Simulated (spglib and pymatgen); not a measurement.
## TiCo: a form to analyse

Here is the system:

```yaml
crystal:
  lattice:
    - [2.98611, 0.00000, 0.00000]
    - [0.00000, 2.98611, 0.00000]
    - [0.00000, 0.00000, 2.98611]
  atoms:
    - { symbol: Ti, position: [0.00000, 0.00000, 0.00000] }
    - { symbol: Co, position: [0.50000, 0.50000, 0.50000] }
```

Task: Reduce this cell to its standard setting and name the space group.

Result: Cubic, point group m-3m, Pearson symbol cP2, CsCl type structure; the primitive cell holds 2 atoms. Sites, in one of the equivalent choices of origin:

Space group Pm-3m (No. 221); a = b = c = 2.986 Å, α = β = γ = 90.00°

| atom | site | symmetry | x | y | z |
|---|---|---|---|---|---|
| Ti | 1a | m-3m | 0.0000 | 0.0000 | 0.0000 |
| Co | 1b | m-3m | 0.5000 | 0.5000 | 0.5000 |

Structure: Materials Project mp-823, relaxed with DFT. By spglib and pymatgen, symprec 0.01 Å.
